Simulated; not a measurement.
CaO in space group P6_3/mmc (No. 194; Ca on 2d, O on 2c) at seven volumes, the unnamed program at the LDA level (PAW), shape and atoms relaxed at each. One row is withheld.

```csv
V (Å³/atom),P (GPa),gap on the k-mesh (eV)
14.099,11.82,3.57
14.564,7.23,3.45
15.029,?,?
15.493,-0.01,3.22
15.958,-2.86,3.11
16.423,-5.28,3.01
16.888,-7.35,2.90
```

### Question
Fit the shown pressures and predict the withheld one.

### Answer
P = (3/2)B₀(x^(7/2) − x^(5/2))[1 + (3/4)(B′ − 4)(x − 1)] with x = (V₀/V)^(2/3). Least squares on the six rows gives V₀ = 15.491 Å³/atom, B₀ = 102 GPa, B′ = 4.30. At V = 15.029, x = 1.0204 and P = 3.30 GPa. The run itself gave 3.32 GPa.

### Question
Do the same for the gap.

### Answer
A parabola in y = ln(V/V₀) gives E_g = 3.22 + (-3.7)y + (0)y² eV; at y = -0.0303 that is 3.33 eV. The run gave 3.33 eV.

The first step of the workflow began from a Materials Project structure, measured or hypothetical; the Crystallography Open Database copy checked does not list it. It is not the phase usual at ambient conditions (space group No. 225). The cell was relaxed with LDA under the symmetry of its start; phonons on a q-mesh show no instability.

Potentials: the later of the program's two PAW sets.
